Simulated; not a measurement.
Here is the system:

Relaxed YAl$_{3}$ (space group P6_3/mmc):

```xyz
16
Lattice="12.3102 0.0000 0.0000 -3.0776 5.3305 0.0000 6.1551 0.0000 4.5491" Properties=species:S:1:pos:R:3 pbc="T T T"
Y     12.3102     3.5537     3.4118
Y      6.1551     3.5537     3.4118
Y      3.0776     1.7768     1.1373
Y      9.2327     1.7768     1.1373
Al    12.3102     1.5785     1.1373
Al     6.1551     1.5785     1.1373
Al     3.0776     3.7520     3.4118
Al     9.2327     3.7520     3.4118
Al     4.7881     0.7892     3.4118
Al    10.9432     0.7892     3.4118
Al    10.5997     4.5412     1.1373
Al     4.4446     4.5412     1.1373
Al     1.7105     4.5412     1.1373
Al     7.8657     4.5412     1.1373
Al    13.6773     0.7892     3.4118
Al     7.5221     0.7892     3.4118
```

The atoms are displaced by Q × the pattern below (from a DFPT mode at L = (0.5, 0.0, 0.5), largest move 1; Q in Å), at fixed cell. It is one choice among 2 degenerate patterns. (q is in reciprocal vectors of the primitive cell; the cell shown is doubled to hold the pattern.)

```json
[
 {"atom": "Y1", "x": "0.063", "y": "-0.110", "z": "0.000"},
 {"atom": "Y2", "x": "-0.063", "y": "0.110", "z": "0.000"},
 {"atom": "Y3", "x": "0.500", "y": "-0.866", "z": "0.000"},
 {"atom": "Y4", "x": "-0.500", "y": "0.866", "z": "0.000"},
 {"atom": "Al5", "x": "0.020", "y": "0.369", "z": "-0.023"},
 {"atom": "Al6", "x": "-0.020", "y": "-0.369", "z": "0.023"},
 {"atom": "Al7", "x": "0.003", "y": "0.047", "z": "-0.179"},
 {"atom": "Al8", "x": "-0.003", "y": "-0.047", "z": "0.179"},
 {"atom": "Al9", "x": "-0.042", "y": "0.021", "z": "0.179"},
 {"atom": "Al10", "x": "0.042", "y": "-0.021", "z": "-0.179"},
 {"atom": "Al11", "x": "-0.330", "y": "0.167", "z": "0.023"},
 {"atom": "Al12", "x": "0.330", "y": "-0.167", "z": "-0.023"},
 {"atom": "Al13", "x": "0.355", "y": "-0.614", "z": "0.000"},
 {"atom": "Al14", "x": "-0.355", "y": "0.614", "z": "0.000"},
 {"atom": "Al15", "x": "0.045", "y": "-0.078", "z": "0.000"},
 {"atom": "Al16", "x": "-0.045", "y": "0.078", "z": "0.000"}
]
```

Computed with LDA (plane waves to 420 eV, PAW, scalar-relativistic). k mesh 10×10×10 (Γ-centred), Fermi-Dirac smearing 0.05 eV. Energies are smeared free energies. With partly filled bands, energies and forces of such displacements shift with the k mesh and the smearing. This structure of YAl3 comes from the Materials Project and wasn't matched to a measured cell, so whether it has been observed is unchecked. YAl3 is run without spin polarisation. YAl3 was relaxed with its symmetry unable to fall. The zero of ΔE is the undisplaced structure.

The scan covers Q from -0.180 to 0.180 Å in 13 points.

### Question
Is this a single well or a double well?

### Answer
A single well with its minimum at or next to zero displacement.

### Question
Which space group does the distorted structure have?

### Answer
Cc (No. 9), lowered from P6_3/mmc.

### Question
What is the energy change at Q = 0.180 Å?

### Answer
256 meV/cell.

### Question
What harmonic wavenumber does the curvature at Q = 0 give?

### Answer
138 cm⁻¹.

(For displaced atoms, the force is minus the slope of the energy, and its curvature is a force constant, which sets phonon frequencies.)
